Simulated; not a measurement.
Input file for the unnamed code:

Unnamed-code input:
```yaml
crystal:
  lattice:
    - [3.1710443603, 0.0, 0.0]
    - [-1.5855221801, 2.7462049725, 0.0]
    - [0.0, 0.0, 5.0194272188]
  atoms:
    - { symbol: Hf, position: [0.3333333333, 0.6666666667, 0.75] }
    - { symbol: Hf, position: [0.6666666667, 0.3333333333, 0.25] }
kpoints:
  mp_grid: { grid: [15, 15, 8] }
basis: { xc_grid: 2 }
hamiltonian:
  xc: pbe
  dispersion: d3bj
  pseudopotentials: { kind: paw }
scf:
  occupations: { method: gaussian, width: 0.1 }
relax:
  f_tol: 0.002
  max_steps: 60
  cell: { stress_tol: 0.008 }
output: { eigenvalues: true }
```

Output (shortened):

```
Relaxation: its limit of steps is 60 (relax.max_steps)
Pseudopotentials: kind: paw
Pseudopotential: Hf, paw, valence charge 26
Functional definition: PBE
Crystal: 2 atoms, lattice volume = 43.711 Å³
Basis set: ecut = 420 eV, 857 PW (Γ), exchange–correlation on 48×48×72 points (8 copies of the dense FFT grid, shifted against one another)
Bands: 32, of which v1, the nominal top of the filled ones, is band 26 counted from 1 (25 counted from 0)
Symmetry: 24 space group operations
Space group: P63/mmc (ITA 194), of the structure as read, at distance tolerance 3.5e-5 Å
k-points: 135 of 1800
Initial wavefunctions: pseudopotential atomic-orbital guess
Eigensolver: davidson
Functional: x = pbe(κ = 0.804, μ = 0.2195149727645171), c = pbe(β = 0.06672455060314922)
SCF iter   1: F=—  HF=-31443.636718 eV  |F-HF|=—  |Δ(HF+E_count)|=         —  Δρ=3.24e-3  dr2=2.33e-3  ethr=1.77e-3  ⟨swp⟩=4.5  Hψ=14261  notcnv=0
all-band conjugate gradients solve this SCF's bands
preconditioner: auto → Kerker (q_TF=auto, 2.808 Å⁻¹)
SCF iter   2: F=—  HF=-31443.636861 eV  |F-HF|=—  |Δ(HF+E_count)|=   1.44e-4  Δρ=2.03e-3  dr2=9.88e-4  ethr=4.48e-6  ⟨swp⟩=2.0  Hψ=6216  notcnv=0
SCF iter   3: F=—  HF=-31443.637092 eV  |F-HF|=—  |Δ(HF+E_count)|=   2.31e-4  Δρ=4.10e-4  dr2=7.17e-5  ethr=1.90e-6  ⟨swp⟩=2.0  Hψ=6644  notcnv=0
SCF iter   4: F=—  HF=-31443.637021 eV  |F-HF|=—  |Δ(HF+E_count)|=   7.07e-5  Δρ=2.35e-4  dr2=1.38e-5  ethr=1.38e-7  ⟨swp⟩=2.0  Hψ=7669  notcnv=0
SCF iter   5: F=—  HF=-31443.637041 eV  |F-HF|=—  |Δ(HF+E_count)|=   1.91e-5  Δρ=4.35e-5  dr2=3.70e-7  ethr=2.65e-8  ⟨swp⟩=2.1  Hψ=7401  notcnv=0
SCF iter   6: F=-31443.637041 eV  HF=-31443.637041 eV  |F-HF|=7.77e-9  |Δ(HF+E_count)|=   3.35e-7  Δρ=1.52e-5  dr2=5.55e-8  ethr=1.92e-10  ⟨swp⟩=7.8  Hψ=20996  notcnv=0
SCF 1 converged in 6 iterations: F = -31443.637041 eV  dr2 = 5.55e-8
relax step   1: F+E_penalty+E_count = -31443.63704088 eV  Δ(F+E_penalty+E_count) = +0.000e0 eV  max|allowed force component| = 1.295e-16 eV/Å  Δτ_max = 0.0000 Å  P = -0.049 GPa  Ω = 43.711 Å³  (6 SCF iters, dr2 threshold 1.00e-7 eV, accepted)
density extrapolation: transplant  |δρ|_rms = 2.832e-2 e/Å³  SAD shift = 2.999e-3 e/Å³
Crystal: 2 atoms, lattice volume = 43.664 Å³
Initial density: handed on by an earlier stage of this run
Initial wavefunctions: those handed on with the density
iter 1 solved again at ethr=7.19e-10 eV; its pass at ethr=3.10e-3 eV (dr2=3.74e-7 eV) is discarded
SCF iter   1: F=—  HF=-31443.637036 eV  |F-HF|=—  |Δ(HF+E_count)|=         —  Δρ=4.37e-5  dr2=3.29e-7  ethr=7.19e-10  ⟨swp⟩=3.0  Hψ=22508  notcnv=0
preconditioner: auto → Kerker (q_TF=auto, 2.809 Å⁻¹)
SCF iter   2: F=—  HF=-31443.637055 eV  |F-HF|=—  |Δ(HF+E_count)|=   1.91e-5  Δρ=2.60e-5  dr2=1.68e-7  ethr=6.32e-10  ⟨swp⟩=2.0  Hψ=7716  notcnv=0
SCF iter   3: F=—  HF=-31443.637055 eV  |F-HF|=—  |Δ(HF+E_count)|=   1.27e-8  Δρ=1.18e-5  dr2=4.63e-8  ethr=3.23e-10  ⟨swp⟩=2.0  Hψ=6222  notcnv=0
SCF iter   4: F=-31443.637055 eV  HF=-31443.637055 eV  |F-HF|=3.16e-9  |Δ(HF+E_count)|=   1.18e-8  Δρ=3.82e-6  dr2=4.72e-9  ethr=4.97e-11  ⟨swp⟩=4.8  Hψ=16911  notcnv=0
SCF 2 converged in 4 iterations: F = -31443.637055 eV  dr2 = 4.72e-9
relax step   2: F+E_penalty+E_count = -31443.63705468 eV  Δ(F+E_penalty+E_count) = -1.380e-5 eV  max|allowed force component| = 1.758e-16 eV/Å  Δτ_max = 0.0000 Å  P = +0.073 GPa  Ω = 43.664 Å³  energy of the carried Pulay correction = +1.345e-5 eV  (4 SCF iters, dr2 threshold 2.58e-8 eV, accepted)
density extrapolation: transplant  |δρ|_rms = 2.832e-2 e/Å³  SAD shift = 1.533e-3 e/Å³
Crystal: 2 atoms, lattice volume = 43.691 Å³
iter 1 solved again at ethr=8.12e-11 eV; its pass at ethr=3.10e-3 eV (dr2=4.22e-8 eV) is discarded
SCF iter   1: F=—  HF=-31443.637034 eV  |F-HF|=—  |Δ(HF+E_count)|=         —  Δρ=2.11e-5  dr2=7.24e-8  ethr=8.12e-11  ⟨swp⟩=3.0  Hψ=22668  notcnv=0
preconditioner: auto → Kerker (q_TF=auto, 2.809 Å⁻¹)
SCF iter   2: F=-31443.637054 eV  HF=-31443.637054 eV  |F-HF|=2.63e-9  |Δ(HF+E_count)|=   1.94e-5  Δρ=9.55e-6  dr2=1.66e-8  ethr=3.99e-11  ⟨swp⟩=3.3  Hψ=19386  notcnv=0
SCF 3 converged in 2 iterations: F = -31443.637054 eV  dr2 = 1.66e-8
relax step   3: F+E_penalty+E_count = -31443.63705364 eV  Δ(F+E_penalty+E_count) = +1.038e-6 eV  max|allowed force component| = 1.850e-17 eV/Å  Δτ_max = 0.0000 Å  P = +0.002 GPa  Ω = 43.691 Å³  energy of the carried Pulay correction = +5.516e-6 eV  (2 SCF iters, dr2 threshold 2.07e-8 eV, accepted)
Crystal: 2 atoms, lattice volume = 43.691 Å³
Initial wavefunctions: pseudopotential atomic-orbital guess (no wavefunctions were taken with the density)
iter 1 solved again at ethr=5.62e-9 eV; its pass at ethr=3.10e-3 eV (dr2=2.92e-6 eV) is discarded
SCF iter   1: F=—  HF=-31443.637026 eV  |F-HF|=—  |Δ(HF+E_count)|=         —  Δρ=9.26e-6  dr2=1.64e-8  ethr=5.62e-9  ⟨swp⟩=3.8  Hψ=28815  notcnv=0
preconditioner: auto → Kerker (q_TF=auto, 2.809 Å⁻¹)
SCF iter   2: F=—  HF=-31443.637046 eV  |F-HF|=—  |Δ(HF+E_count)|=   1.94e-5  Δρ=5.52e-6  dr2=7.47e-9  ethr=3.15e-11  ⟨swp⟩=2.3  Hψ=7870  notcnv=0
SCF iter   3: F=—  HF=-31443.637046 eV  |F-HF|=—  |Δ(HF+E_count)|=   6.25e-9  Δρ=2.77e-6  dr2=2.69e-9  ethr=1.44e-11  ⟨swp⟩=2.0  Hψ=7830  notcnv=0
SCF iter   4: F=—  HF=-31443.637046 eV  |F-HF|=—  |Δ(HF+E_count)|=   1.98e-9  Δρ=9.32e-7  dr2=4.03e-10  ethr=5.16e-12  ⟨swp⟩=2.0  Hψ=7826  notcnv=0
SCF iter   5: F=—  HF=-31443.637046 eV  |F-HF|=—  |Δ(HF+E_count)|=  2.55e-10  Δρ=3.16e-7  dr2=6.00e-11  ethr=7.75e-13 (applied; sched 1.00e-12)  ⟨swp⟩=2.0  Hψ=7769  notcnv=0
SCF iter   6: F=—  HF=-31443.637046 eV  |F-HF|=—  |Δ(HF+E_count)|=  1.46e-11  Δρ=9.88e-8  dr2=4.65e-12  ethr=1.15e-13 (applied; sched 1.00e-12)  ⟨swp⟩=2.0  Hψ=7826  notcnv=0
SCF iter   7: F=-31443.637046 eV  HF=-31443.637046 eV  |F-HF|=1.46e-11  |Δ(HF+E_count)|=  1.46e-11  Δρ=2.55e-8  dr2=2.60e-13  ethr=1.00e-12  ⟨swp⟩=3.8  Hψ=20026  notcnv=0
SCF 4 converged in 7 iterations: F = -31443.637046 eV  dr2 = 2.60e-13
relax step   4: F+E_penalty+E_count = -31443.63704590 eV  Δ(F+E_penalty+E_count) = +7.745e-6 eV  max|allowed force component| = 1.203e-16 eV/Å  Δτ_max = 0.0000 Å  P = +0.002 GPa  Ω = 43.691 Å³  stress off target by 2.67e-3 GPa  SCF on the basis re-selected at this cell (its energy is not comparable with the rows above)  (7 SCF iters)
basis re-selected at this cell: Δ(F+E_penalty+E_count) = +7.745e-6 eV, ΔP = +0.000 GPa vs the last step
the relaxation is at rest under the 24 symmetry operations that the run kept from its start: a minimum is not shown …
SCF converged after 7 iterations
Free energy (F): -31443.637046 eV
Harris-Foulkes:  -31443.637046 eV  (|F-HF|=1.46e-11)
Internal energy: -31443.629844 eV  (E = F + TS)
E sigma→0 (E₀):  -31443.633445 eV
Entropy (-TS):   -0.007202 eV (-3.601 meV/atom)
Fermi energy:    20.437674 eV
--- Per-component energies (eV) ---
  E_band       = 102.150052
  E_kinetic    = 850.429093
  E_local      = -10015.169036  (includes V_loc(G=0)·N_el)
  E_nonlocal   = -2488.445869
  E_hartree    = 4723.118679
  E_xc         = -601.063880
  E_vxc        = -533.492181  (∫ρ·V_xc dr)
  E_paw        = -13856.153598  (= ΣΔE_a)
  E_vpaw       = 2842.590703  (= ΣTr[D̂ρ^β])
  E_aug_tail   = -0.000002  (compensation charges beyond the density's cutoff)
  E_ewald      = -10055.421729
  E_disp       = -0.923502  (pairwise vdW)
  E_smearing   = -0.007202  (= −TS)
  E_closure    =  0.000000  (closes the sum)
  Σ components = -31443.637046   (vs F -31443.637046, Δ=0.00e0)
  [band-id]    e_kinetic+e_local+e_nonlocal+2·e_hartree+e_vxc+e_vpaw+e_augmentation_tail = 102.150065   (vs E_band 102.150052, Δ=1.34e-5)
--- Forces (eV/Å), atoms counted from 1 ---
  atom   1  Hf     0.00000000     0.00000000     0.00000000
  atom   2  Hf     0.00000000     0.00000000     0.00000000
  max |Σ_I F_I| component: 5.55e-17 eV/Å
--- Stress (GPa, compression-positive) ---
        0.002666       0.000000       0.000000
        0.000000       0.002666       0.000000
        0.000000       0.000000      -0.000462
  P = ⅓ Tr σ = 0.0016 GPa (0.016 kbar)
  The stress holds the Pulay correction. Without it, at fixed plane waves, as pw.x and ABINIT print it: P = -0.0449 GPa
  The stress includes an estimate of the error left by incomplete SCF convergence (largest component  0.0000 GPa; it does not cover the PAW one-centre terms).
--- Band table (eV; the first three rows and the last of 135) ---
  k-point 0: bands = ["-41.4257", "-41.3461", "-10.6196", "-9.8143", "-9.8143", "-9.6783", "-9.6758", "-9.6758", "8.6088", "8.6463", "8.6472", "8.6472", "8.6483", "8.6483", "8.6539", "8.6606", "8.6606", "8.6682", "8.6890", "8.6890", "8.7344", "8.7383", "12.9735", "16.6450", "21.1518", "21.6082", "21.6082", "21.8989", "22.4580", "22.4580", "23.1136", "23.1136"]
  k-point 1: bands = ["-41.4227", "-41.3492", "-10.5862", "-9.8090", "-9.8090", "-9.7168", "-9.6811", "-9.6811", "8.6094", "8.6375", "8.6375", "8.6482", "8.6497", "8.6556", "8.6556", "8.6602", "8.6602", "8.6696", "8.6922", "8.6922", "8.7346", "8.7381", "13.1215", "16.5760", "20.9374", "21.5233", "21.5233", "21.7692", "22.3344", "22.3344", "23.3579", "23.3579"]
  k-point 2: bands = ["-41.4141", "-41.3578", "-10.4901", "-9.8253", "-9.7942", "-9.7942", "-9.6963", "-9.6963", "8.6114", "8.6308", "8.6308", "8.6410", "8.6458", "8.6458", "8.6530", "8.6707", "8.6732", "8.6732", "8.6965", "8.6965", "8.7350", "8.7377", "13.5491", "16.3083", "20.5505", "21.4014", "21.4014", "21.4223", "22.0452", "22.0452", "23.9382", "23.9382"]
  k-point 134: bands = ["-41.3408", "-41.3408", "-10.3988", "-10.3988", "-10.1707", "-10.1707", "-9.8243", "-9.8243", "8.6433", "8.6433", "8.6463", "8.6463", "8.6585", "8.6585", "8.6660", "8.6660", "8.6665", "8.6665", "8.6701", "8.6701", "8.7151", "8.7151", "18.6287", "18.6287", "18.9317", "18.9317", "20.2527", "20.2527", "22.9991", "22.9991", "25.6239", "25.6239"]
  band table: 32 of 32 bands, residual norms ≤ 1.0e-3 eV
--- Relaxed structure (3 steps of the walk, 3 accepted, 1 SCFs on fresh bases) ---
  F+E_penalty+E_count = -31443.63704590 eV   max|allowed force component| = 1.203e-16 eV/Å   (the final SCF, on the basis selected at the relaxed cell)
to start a new deck from the relaxed geometry:
  cell:  # Å, volume = 43.6914 Å³
    - [3.1711954736530403, -2.8868900833482043e-11, 0.0]
    - [-1.585597736801519, 2.7463358405641927, 0.0]
    - [0.0, 0.0, 5.016709997912474]
  atoms:
    - { symbol: Hf, position: [0.33333333333333337, 0.6666666666666666, 0.7499999999999999] }
    - { symbol: Hf, position: [0.6666666666666667, 0.3333333333333333, 0.24999999999999997] }
```

Cost: roughly 40 core-seconds on shared cores.

Space group P6_3/mmc (hcp (Mg type)). The cell was relaxed with PBE+D3(BJ) under the symmetry of its start. The run is not spin-polarised. The pairwise dispersion correction was not fitted to metals. Spin–orbit coupling is left out wherever it is not named.

Potentials: the later of the program's two PAW sets.

The unnamed code is a plane-wave DFT program.
